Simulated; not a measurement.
HfBrN:
```
HfBrN
1.0
    3.58298     0.00000     0.00000
    0.00000     4.14218     0.00000
    0.00000     0.00000     9.78064
Hf Br N
2 2 2
Direct
  0.50000   0.00000   0.08812
  0.00000   0.50000   0.91188
  0.50000   0.50000   0.69791
  0.00000   0.00000   0.30209
  0.50000   0.50000   0.03151
  0.00000   0.00000   0.96849
```

Relaxed with PBE.

Problem. Which orbitals make up the states near the band edges in DFT-PBE with PAW potentials?

Solution. Top 1 eV of the valence band: N 2p 73 %, Br 4p 15 %, Hf 5d 7 %. Bottom 1 eV of the conduction band: Hf 5d 80 %, N 2p 12 %. Projections are on Löwdin-orthogonalised atomic valence shells; empty p or d shells of many metals are not among them.

Problem. Tabulate the density of states.

Solution. States/eV per cell of 6 atoms, in 0.25 eV bins, energy from the valence-band maximum.

```csv
E (eV),total,Hf 5d,Br 4p,N 2p
-7.85,0.00,0.00,0.00,0.00
-7.60,0.00,0.00,0.00,0.00
-7.35,0.00,0.00,0.00,0.00
-7.10,0.00,0.00,0.00,0.00
-6.85,0.00,0.00,0.00,0.00
-6.60,0.00,0.00,0.00,0.00
-6.35,0.00,0.00,0.00,0.00
-6.10,0.00,0.00,0.00,0.00
-5.85,0.00,0.00,0.00,0.00
-5.60,0.00,0.00,0.00,0.00
-5.35,0.00,0.00,0.00,0.00
-5.10,1.16,0.30,0.09,0.60
-4.85,3.21,0.83,0.33,1.63
-4.60,2.78,0.69,0.36,1.35
-4.35,2.00,0.46,0.39,0.87
-4.10,2.33,0.46,0.77,0.78
-3.85,2.78,0.63,0.91,0.96
-3.60,12.04,3.30,3.00,5.25
-3.35,8.19,1.89,3.54,2.50
-3.10,6.75,1.53,2.63,2.31
-2.85,5.50,1.08,3.01,1.17
-2.60,5.46,1.00,3.15,1.10
-2.35,5.90,0.90,3.61,1.15
-2.10,4.29,0.48,2.79,0.89
-1.85,7.81,0.69,5.33,1.64
-1.60,8.23,0.61,5.55,1.89
-1.35,8.33,0.55,4.73,2.82
-1.10,4.19,0.27,1.63,2.14
-0.85,2.80,0.18,0.54,1.95
-0.60,1.64,0.13,0.13,1.31
-0.35,0.41,0.04,0.02,0.33
-0.10,0.20,0.02,0.01,0.17
0.15,0.00,0.00,0.00,0.00
0.40,0.00,0.00,0.00,0.00
0.65,0.00,0.00,0.00,0.00
0.90,0.00,0.00,0.00,0.00
1.15,0.00,0.00,0.00,0.00
1.40,0.00,0.00,0.00,0.00
1.65,0.00,0.00,0.00,0.00
1.90,0.00,0.00,0.00,0.00
2.15,0.08,0.08,0.00,0.00
2.40,0.33,0.30,0.00,0.02
2.65,0.44,0.37,0.01,0.05
2.90,1.01,0.78,0.05,0.13
3.15,5.32,4.11,0.29,0.54
3.40,6.27,4.47,0.39,0.79
3.65,6.22,4.54,0.45,0.69
3.90,5.62,4.41,0.38,0.43
4.15,5.27,4.04,0.37,0.40
4.40,4.33,3.42,0.21,0.30
4.65,4.65,3.49,0.24,0.28
4.90,5.89,4.50,0.23,0.39
5.15,3.24,2.02,0.19,0.33
5.40,1.53,0.61,0.09,0.15
5.65,2.29,1.03,0.19,0.14
5.90,3.01,1.35,0.24,0.19
6.15,3.23,1.45,0.18,0.27
6.40,3.16,1.41,0.13,0.34
6.65,3.39,1.37,0.12,0.39
6.90,3.80,1.22,0.15,0.44
```

Space group Pmmn. The workflow started from a Materials Project entry (that database holds measured and hypothetical structures alike); the Crystallography Open Database files this formula in space group No. 59, but the cells were not matched. Its standing as an ambient phase is unchecked. The cell was relaxed with PBE under the symmetry of its start; whether a distortion lowers the energy is not shown. No spin polarisation was allowed. A crystal of weakly bound layers computed without a dispersion correction: the cell and the soft elastic constants depend strongly on that. Spin–orbit coupling is left out wherever it is not named.

Potentials: the later of the program's two PAW sets.
